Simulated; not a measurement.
**From formation energies to a reaction energy: La2MoF**

Method: DFT PBE, scalar-relativistic, plane waves, PAW. Settings: cutoff 420 eV, Γ-centred meshes spaced at most about 0.3 Å⁻¹, and about 0.25 Å⁻¹ or finer for metals (2π included), Gaussian smearing. No spin polarisation.

Energies over the elements count from the elements' standard structures at the same level (F₂ as a molecule), with no fitted energy shifts.

Temperature and zero-point effects are left out. In La2MoF P-3m1 an odd number of electrons in the primitive cell allows no gap without spin; a larger cell or a magnetic state could open one.

A trial structure of La2MoF (reached from: LiVSe2 type (P-3m1); relaxed: space group P-3m1 (No. 164), a = 3.581 Å, c = 8.113 Å) has a formation energy of -0.817 eV/atom. At its composition the lowest mixture among the elements and 4 reference phases computed alike (others may be missing) consists of these:

| phase | source | ΔE_f (eV/atom) |
| --- | --- | --- |
| La (solid) | element | 0.000 |
| Mo (solid) | element | 0.000 |
| LaF3 (P-3c1) | Materials Project | -4.139 |

Question: Write the balanced decomposition and find its energy per atom, per formula unit and per mole of formula units.

Answer: Balancing La, Mo and F gives 3 La2MoF → 5 La + 3 Mo + LaF3. The left side holds 12 atoms, and the products take 5/12 (La), 3/12 (Mo) and 4/12 (LaF3) of them. The mixture therefore lies at 5/12 × (0.000) + 3/12 × (0.000) + 4/12 × (-4.139) = -1.380 eV/atom. The reaction energy is -1.380 − (-0.817) = -0.563 eV/atom. Times 4 atoms that is -2.252 eV per La2MoF, and times 96.485 it is -217 kJ per mole of La2MoF. Decomposition is downhill, so the trial structure is unstable against this mixture.
